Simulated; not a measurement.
An input and the part of its output that reports the observables at the nuclei.

The cell is a structure deposited in the COD, relaxed with PBE at fixed cell and then changed (x stretched by 3 %).

```yaml
crystal:
  lattice:
    - [5.84937, -3.364, 0.0]
    - [5.84937, 3.364, 0.0]
    - [-3.3231817, 0.0, 9.20282]
  atoms:
    - { symbol: Tl, position: [0.3974541988, 0.3974541988, 0.162061655] }
    - { symbol: Tl, position: [0.6025458012, 0.6025458012, 0.837938345] }
    - { symbol: Hg, position: [0.1346751118, 0.1346751118, 0.4033125478] }
    - { symbol: Hg, position: [0.8653248882, 0.8653248882, 0.5966874522] }
    - { symbol: Pd, position: [0.0, 0.0, 0.0] }
    - { symbol: Cl, position: [0.9161901881, 0.9161901881, 0.3056080685] }
    - { symbol: Cl, position: [0.0838098119, 0.0838098119, 0.6943919315] }
    - { symbol: Cl, position: [0.3523010215, 0.3523010215, 0.5043096071] }
    - { symbol: Cl, position: [0.6476989785, 0.6476989785, 0.4956903929] }
    - { symbol: Cl, position: [0.3786128973, 0.896274673, 0.1295274728] }
    - { symbol: Cl, position: [0.103725327, 0.6213871027, 0.8704725272] }
    - { symbol: Cl, position: [0.6213871027, 0.103725327, 0.8704725272] }
    - { symbol: Cl, position: [0.896274673, 0.3786128973, 0.1295274728] }
kpoints:
  mp_grid: { grid: [5, 5, 3] }
scf:
  occupations: { method: fermi_dirac, width: 0.02 }
hamiltonian:
  xc: pbe
  pseudopotentials: { kind: paw }
output:
  forces: true
  stress: true
  populations: true
  efg:
    quadrupole_moments_barn: { Hg: 0.387, Pd: 0.66, Cl: -0.08112 }
    contact_densities: true
  write_density: true
  write_potential: true
  elf: true
  volumetric_format: npy
```

```sh
dft run input.yaml --threads 1 --pin off --max-ram 3072MiB --backend cpu --events-out ev --progress --plain --runs-dir out
```

Of the output, the block on the nuclei alone is shown; the set-up, the SCF iterations, energies, forces and stress are cut. One atom of each set with nearly equal values is shown.

```
--- PAW observables at the nuclei: V_zz in 10²¹ V/m², potentials from the cell's mean, atoms counted from 1 ---
  atom   1  Tl V_zz =    -3.653175   η = 0.1471   by run symmetry: allowed
            electrostatic potential = -17128.172749 V   contact ρ = 15284077.830575 e/Å³
  atom   3  Hg V_zz =   -38.220364   η = 0.3311   by run symmetry: allowed   C_q = -357.6516 MHz
            electrostatic potential = -16784.817729 V   contact ρ = 14129113.566925 e/Å³
  atom   5  Pd V_zz =   -20.702866   η = 0.0061   by run symmetry: allowed   C_q = -330.3914 MHz
            electrostatic potential = -7241.171440 V   contact ρ = 865634.932758 e/Å³
  atom   6  Cl V_zz =   +22.209574   η = 0.1020   by run symmetry: allowed   C_q = -43.5635 MHz
            electrostatic potential = -1775.219392 V   contact ρ = 24097.982468 e/Å³
  atom   8  Cl V_zz =   +23.272365   η = 0.1157   by run symmetry: allowed   C_q = -45.6481 MHz
            electrostatic potential = -1775.209863 V   contact ρ = 24097.408799 e/Å³
  atom  10  Cl V_zz =   +15.849463   η = 0.2889   by run symmetry: allowed   C_q = -31.0883 MHz
            electrostatic potential = -1775.592126 V   contact ρ = 24096.830076 e/Å³
```

Hardware: 1 thread of Arm Neoverse V2 (aarch64; 8 cores open to the job, memory cap 3.0 GiB, no GPU), a shared host with a load of 0.5 a core. Wall time 51 s, CPU time 51 s, peak memory 0.98 GiB.

Spin–orbit coupling is left out, which by the program's warning shifts gradients at and beside Hg and Tl by some per cent, and by up to a factor of two. With these PAW files V_zz is typically within 2 to 3 % of all-electron values, but misses above 10 % occur on Pd. The atoms aren't relaxed in the changed cell (largest force 0.5 eV/Å).
